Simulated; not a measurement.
**Pa3Ir in the antiAuCu3 structure**

Level of theory: DFT, PBE+U (U_eff = 3 eV on Pa 5f), scalar-relativistic, collinear spin; plane waves to 420 eV with PAW datasets, Γ-centred 6×6×6 mesh, 0.05 eV Gaussian smearing; PAW files: the program's generated set soft_2.

```yaml
crystal:
  lattice:
    - [4.68531, 0.00000, 0.00000]
    - [0.00000, 4.68531, 0.00000]
    - [0.00000, 0.00000, 4.68531]
  atoms:
    - { symbol: Pa, position: [0.00000, 0.50000, 0.50000] }
    - { symbol: Pa, position: [0.50000, 0.50000, 0.00000] }
    - { symbol: Pa, position: [0.50000, 0.00000, 0.50000] }
    - { symbol: Ir, position: [0.00000, 0.00000, 0.00000] }
```

The structure was built from a prototype; whether the compound forms in it isn't claimed.

Magnetic state: ferromagnetic, site spin moments Pa 1.11 μB.

The cell has space group Pm-3m (read at 0.01 Å). In it the stress is 0.01, 0.01, 0.01, 0.00, 0.00, 0.00 GPa and the largest force component 0.000 eV/Å. Each change below starts from this cell, without further relaxation. Stress is in GPa, positive in compression, in the order xx, yy, zz, yz, xz, xy; energies are counted from the cell above and are free energies with the smearing's entropy, which match forces and stress in a metal.

Problem. What happens when atom 2 (Pa) is moved by 0.05 Å along x?

Solution. The energy changes by 2.3 meV per cell, and the force on it along the shift is -0.094 eV/Å (−F/u = 1.88 eV/Å²). Stress: 0.02, 0.02, 0.03, 0.00, 0.00, 0.00.
```
atom  Fx (eV/Å)     Fy     Fz
 Pa1      0.187  0.000  0.000
 Pa2     -0.094  0.000  0.000
 Pa3     -0.093  0.000  0.000
 Ir4      0.000  0.000  0.000
```
In a harmonic crystal the energy would rise by −½F·u = ½ × 1.88 × 0.05² eV = 2.3 meV, which matches.

Problem. What stress follows from an engineering strain of 2 % in yz, atoms carried along?

Solution. 0.03, 0.03, 0.03, 0.40, 0.00, 0.00 GPa; the energy changes by -2.8 meV per cell.
The stress changes with the wrong sign for a stable crystal (a clamped-atom constant of about -20 GPa), so the cell is unstable against this strain on this mesh; in a metal a finer mesh can change the sign.

With a Hubbard U or exact exchange the result depends on the state in which the open shell ends, and a lower one can't be excluded. Spin–orbit coupling, which matters for such heavy elements, is left out. Site moments are of spin, integrated over atomic spheres. A displaced or strained copy of the relaxed cell lay 0.6 meV/atom lower, so on this mesh the structure isn't a minimum; in a metal a finer mesh can change so small a difference. Outside insulating oxides and halides a U of this size tends to overlocalise the f electrons and swell the cell by several per cent or more; the magnetism that it makes in a metal isn't a prediction either. The moments were started parallel, and the real magnetic order may be another.

Cost: 3 timed runs behind this (inputs of 4 atoms) took 74 to 82 s of wall time each, on 2 threads (processor not recorded). The program was a development build.
